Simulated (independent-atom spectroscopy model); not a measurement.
Model calculation of the specular X-ray reflectivity by Parratt recursion with Névot-Croce roughness and Henke factors; no beam divergence or background; θ is the grazing angle of incidence, not 2θ. Photon energy 10000 eV (λ = 1.2398 Å).

Question: A film of TiSi₂ lies on Si (density 2.33 g/cm³, roughness 0.14 nm). What thickness, density and surface roughness give this curve?

(θ (°), log₁₀ R): (0.100, -0.01), (0.150, -0.03), (0.200, -0.21), (0.250, -0.60), (0.300, -1.25), (0.350, -2.13), (0.400, -2.25), (0.450, -2.13), (0.500, -2.27), (0.550, -2.64), (0.600, -3.21), (0.650, -3.29), (0.700, -3.06), (0.750, -3.05), (0.800, -3.25), (0.850, -3.68), (0.900, -4.07), (0.950, -3.83), (1.000, -3.65), (1.050, -3.70), (1.100, -3.96), (1.150, -4.43), (1.200, -4.57), (1.250, -4.25), (1.300, -4.13), (1.350, -4.22), (1.400, -4.55), (1.450, -5.04), (1.500, -4.91), (1.550, -4.60), (1.600, -4.53), (1.650, -4.69), (1.700, -5.08), (1.750, -5.53), (1.800, -5.19), (1.850, -4.93), (1.900, -4.91), (1.950, -5.12), (2.000, -5.60), (2.050, -5.89), (2.100, -5.44), (2.150, -5.23), (2.200, -5.26), (2.250, -5.54), (2.300, -6.13), (2.350, -6.14), (2.400, -5.68), (2.450, -5.52), (2.500, -5.61), (2.550, -5.97)

Answer: The curve was made with thickness 12.3 nm, density 3.73 g/cm³ and roughness 0.25 nm. In a fit the fringe spacing fixes the thickness, the fringe contrast, and the critical angle where the film's is the higher one, the density, and the decay at high angle the roughness. Three successive clear minima on this grid, from 1.75° to 2.35°, give λ/(2Δsin θ) ≈ 12 nm without a refraction correction.
